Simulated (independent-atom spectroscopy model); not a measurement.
## Simulated characterisation of Zn₃P₂S₈

Density 2.972 g/cm³ (from a DFT-relaxed cell); formula mass 515 g/mol; mass fractions Zn 38.1 %, P 12.0 %, S 49.9 %.

**Photon attenuation.** Computed as the mass-weighted sum of elemental attenuation coefficients from the Elam tables.

| hν (keV) | μ/ρ (cm²/g) | half-value layer (mm) | photo (%) | coherent (%) | incoherent (%) |
| --- | --- | --- | --- | --- | --- |
| 2.94 | 1176 | 0.00198 | 99.8 | 0.2 | 0.0 |
| 8.048 | 77.49 | 0.0301 | 98.2 | 1.7 | 0.1 |
| 10 | 118.7 | 0.0197 | 99.1 | 0.9 | 0.1 |
| 17.48 | 26.37 | 0.0885 | 97.6 | 1.9 | 0.5 |
| 25.7 | 9.028 | 0.258 | 95.3 | 3.2 | 1.5 |
| 30 | 5.858 | 0.398 | 93.8 | 3.9 | 2.4 |
| 59.6 | 0.9302 | 2.51 | 76.7 | 7.9 | 15.4 |
| 122.1 | 0.2313 | 10.1 | 34.5 | 8.8 | 56.7 |
| 200 | 0.1416 | 16.5 | 12.5 | 5.7 | 81.8 |
| 661.7 | 0.07559 | 30.9 | 0.9 | 1.0 | 98.1 |

**X-ray fluorescence.** Simulated primary fluorescence of a thick homogeneous sample (Sherman equation, xraylib cascade cross sections); no secondary enhancement or detector response. Only a fixed set of main lines is modelled (Kα, Kβ; from Sc Lℓ, Lη, Lα, Lβ1-4,6,15, Lγ1-3; from Gd Mα and Mβ, which are rough), and Siegbahn partners within 80 eV are merged at their weighted mean. Lines under 1 keV or 0.3 % are left out.

Conditions: 59.54 keV photons, incidence 45°, take-off 45° from the surface.

```
energy (keV)  assignment  relative intensity  depth (μm)
       8.631    Zn Kα1,2               100.0          37
       9.572    Zn Kβ1,3                18.2          49
```

The depth is the 1/e sampling depth of each line in this geometry.

**Electron mean free paths.** Calculated: TPP-2M for λ, Dirac partial waves of free atoms for elastic scattering, and the effective attenuation length L = λ(1 − 0.738 ω), ω being the single-scattering albedo. The TPP-2M gap parameter is set to 0, which shortens the paths if the solid is an insulator. Both formulas are extrapolated above 2 keV.

TPP-2M valence count per formula unit: 94; free-electron plasmon energy 21.2 eV.

| energy (eV) | inelastic λ (nm) | elastic (nm) | transport (nm) | albedo | attenuation length (nm) |
| --- | --- | --- | --- | --- | --- |
| 200 | 0.740 | 0.625 | 1.64 | 0.311 | 0.570 |
| 500 | 1.33 | 1.01 | 4.45 | 0.231 | 1.11 |
| 626 | 1.57 | 1.16 | 5.93 | 0.209 | 1.33 |
| 700 | 1.70 | 1.23 | 6.84 | 0.199 | 1.45 |
| 1000 | 2.23 | 1.54 | 11.1 | 0.168 | 1.96 |
| 1200 | 2.57 | 1.73 | 14.4 | 0.152 | 2.28 |
| 2440 | 4.54 | 2.79 | 41.0 | 0.100 | 4.21 |
| 10000 | 14.8 | 8.18 | 399 | 0.036 | 14.4 |

**Core-loss edges.** Simulated for a thin specimen: atoms × partial cross section (first Born approximation, Dirac-Hartree-Slater continuum), single scattering, no white lines or giant resonances. The tabulated P 2p energy lies about 5 eV above that of elemental phosphorus, near the values of phosphates. Listed are K, p, d and f edges from 35 to 3200 eV; where a pair is split by more than 0.35 of the window only the lower edge is given, and overlap of windows is ignored.

Conditions: 80 keV beam, collection semi-angle 50 mrad, window 100 eV.

| edge (eV) | assignment | relative intensity | cross section (b) |
| --- | --- | --- | --- |
| 89 | Zn M2,3 | 18.8 | 44600 |
| 135 | P L2,3 | 33.3 | 119000 |
| 162 | S L2,3 | 100.0 | 89200 |
| 1022 | Zn L2,3 | 1.0 | 2480 |
| 2146 | P K | 0.033 | 117 |
| 2472 | S K | 0.089 | 79.0 |
